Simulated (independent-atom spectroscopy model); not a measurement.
Simulated: specular X-ray reflectivity by Parratt recursion with Névot-Croce roughness and Henke factors; no beam divergence or background; θ is the grazing angle of incidence, not 2θ. Photon energy 8047.8 eV (λ = 1.5406 Å).

Q: A film of C lies on GaAs (density 5.32 g/cm³, roughness 0.75 nm). What thickness, density and surface roughness give this curve?

```
θ (°)  log₁₀ R
  0.1     0.00
 0.15     0.00
  0.2     0.00
 0.25    -0.05
  0.3    -0.11
 0.35    -1.17
  0.4    -2.31
 0.45    -1.78
  0.5    -1.94
 0.55    -2.73
  0.6    -3.43
 0.65    -2.64
  0.7    -2.71
 0.75    -3.37
  0.8    -4.48
 0.85    -3.32
  0.9    -3.27
 0.95    -3.76
    1    -5.72
 1.05    -3.95
  1.1    -3.76
 1.15    -4.09
  1.2    -5.29
 1.25    -4.58
  1.3    -4.23
 1.35    -4.41
  1.4    -5.17
 1.45    -5.21
  1.5    -4.71
 1.55    -4.76
  1.6    -5.25
 1.65    -5.69
  1.7    -5.19
 1.75    -5.12
  1.8    -5.44
 1.85    -5.93
  1.9    -5.66
 1.95    -5.51
    2    -5.69
 2.05    -6.09
  2.1    -6.08
 2.15    -5.91
  2.2    -5.99
 2.25    -6.29
  2.3    -6.43
 2.35    -6.31
  2.4    -6.33
 2.45    -6.53
  2.5    -6.71
 2.55    -6.68
  2.6    -6.68
 2.65    -6.81
  2.7    -6.99
 2.75    -7.03
  2.8    -7.04
 2.85    -7.12
  2.9    -7.27
 2.95    -7.36
    3    -7.39
 3.05    -7.46
```

A: The curve was made with thickness 20.4 nm, density 2.12 g/cm³ and roughness 0.45 nm. In a fit the fringe spacing fixes the thickness, the fringe contrast the density (the film is lighter than the substrate, whose critical angle can dominate), and the decay at high angle the roughness. Three successive clear minima on this grid, from 2.05° to 2.5°, give λ/(2Δsin θ) ≈ 20 nm without a refraction correction.
